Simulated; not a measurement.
## BaCd3 in the AuCu3-type structure

Level of theory: DFT, PBE, scalar-relativistic, no spin polarisation; plane waves to 420 eV with PAW datasets, Γ-centred 8×8×8 mesh, 0.05 eV Gaussian smearing. The datasets are the program's generated set soft_2.

```
Ba Cd
1.0
     5.06540    0.00000    0.00000
     0.00000    5.06540    0.00000
     0.00000    0.00000    5.06540
Ba Cd
1 3
Direct
  0.00000 0.00000 0.00000
  0.00000 0.50000 0.50000
  0.50000 0.50000 0.00000
  0.50000 0.00000 0.50000
```

The cell came from substitution into a structure type; whether the compound takes it is for experiment to say.

Cell and atoms are those of this level's equilibrium.

The cell has space group Pm-3m (read at 0.01 Å). In it the stress is -0.01, -0.01, -0.01, 0.00, 0.00, 0.00 GPa and the largest force component 0.000 eV/Å. Each change below starts from this cell, without further relaxation. Stress is in GPa, positive in compression, in the order xx, yy, zz, yz, xz, xy; energies are counted from the cell above and are free energies with the smearing's entropy, which match forces and stress in a metal.

One atom was moved along a Cartesian axis, and these forces appeared. Which atom, and about how far?
```tsv
atom	Fx (eV/Å)	Fy	Fz
Ba1	0.000	0.000	0.296
Cd2	0.000	0.000	-0.300
Cd3	0.000	0.000	-0.007
Cd4	0.000	0.000	0.011
```

Atom 2 (Cd) is moved by 0.20 Å along z; the energy changes by 29.9 meV per cell.

One atom was moved along a Cartesian axis, and these forces appeared. Which atom, and about how far?
```
atom  Fx (eV/Å)     Fy      Fz
 Ba1      0.000  0.000   0.117
 Cd2      0.000  0.000  -0.119
 Cd3      0.000  0.000  -0.003
 Cd4      0.000  0.000   0.005
```

Atom 2 (Cd) is moved by 0.08 Å along z; the energy changes by 4.8 meV per cell.

What stress follows from an engineering strain of 3 % in yy, atoms carried along?

-0.40, -1.07, -0.40, 0.00, 0.00, 0.00 GPa; the energy changes by 13.6 meV per cell.
The change of the stress over the strain gives a clamped-atom stiffness of about 35 GPa for this component, a secant value that lies under the elastic constant in tension and over it in compression, by several per cent for each per cent of strain.

What stress follows from an engineering strain of 1 % in zz, atoms carried along?

-0.14, -0.14, -0.39, 0.00, 0.00, 0.00 GPa; the energy changes by 1.6 meV per cell.
The change of the stress over the strain gives a clamped-atom stiffness of about 38 GPa for this component, a secant value that lies under the elastic constant in tension and over it in compression, by several per cent for each per cent of strain.
In a harmonic crystal the energy would rise by V(½Cε² − σ₀ε), with σ₀ the stress of the unstrained cell, = 1.6 meV, which matches.

All atoms and the cell are disturbed at random:
```xyz
4
Lattice="5.1218 -0.0426 0.0128 -0.0426 5.0058 -0.0301 0.0128 -0.0301 5.1293" Properties=species:S:1:pos:R:3 pbc="T T T"
Ba    0.0272   -0.0216   -0.0148
Cd    0.0065    2.4936    2.5312
Cd    2.5077    2.4955    0.0163
Cd    2.5506   -0.0344    2.5793
```
Give the energy change, the stress and the forces.

11.8 meV per cell; stress -0.39, 0.12, -0.43, 0.11, -0.05, 0.13 GPa.
```tsv
atom	Fx (eV/Å)	Fy	Fz
Ba1	-0.140	0.082	0.029
Cd2	0.005	-0.040	0.001
Cd3	0.080	-0.044	0.003
Cd4	0.055	0.002	-0.033
```

All atoms and the cell are disturbed at random:
```xyz
4
Lattice="5.0146 0.0286 0.0359 0.0286 5.0296 -0.0222 0.0359 -0.0222 5.1120" Properties=species:S:1:pos:R:3 pbc="T T T"
Ba   -0.0212   -0.0327    0.0489
Cd    0.0832    2.4986    2.5494
Cd    2.4353    2.5552   -0.0737
Cd    2.5818    0.0149    2.6010
```
Give the energy change, the stress and the forces.

17.5 meV per cell; stress 0.41, 0.32, -0.04, 0.09, -0.16, -0.16 GPa.
| atom | Fx (eV/Å) | Fy | Fz |
| --- | --- | --- | --- |
| Ba1 | 0.004 | 0.139 | -0.104 |
| Cd2 | 0.006 | -0.033 | 0.066 |
| Cd3 | 0.114 | -0.101 | -0.012 |
| Cd4 | -0.124 | -0.006 | 0.050 |

These numbers lack spin–orbit coupling.

Time and hardware: 7 timed runs behind this (PBE single point; inputs of 4 atoms) needed 5.2 to 33 s of wall time each (median 16 s), on 2 threads of Intel Xeon 6975P-C (Granite Rapids). Launch command: `dft run input.yaml --threads 2 --pin off --max-ram 2662MiB --backend cpu --events-out ev --progress --plain --runs-dir out`. The hosts were shared with other jobs. The program was a development build.
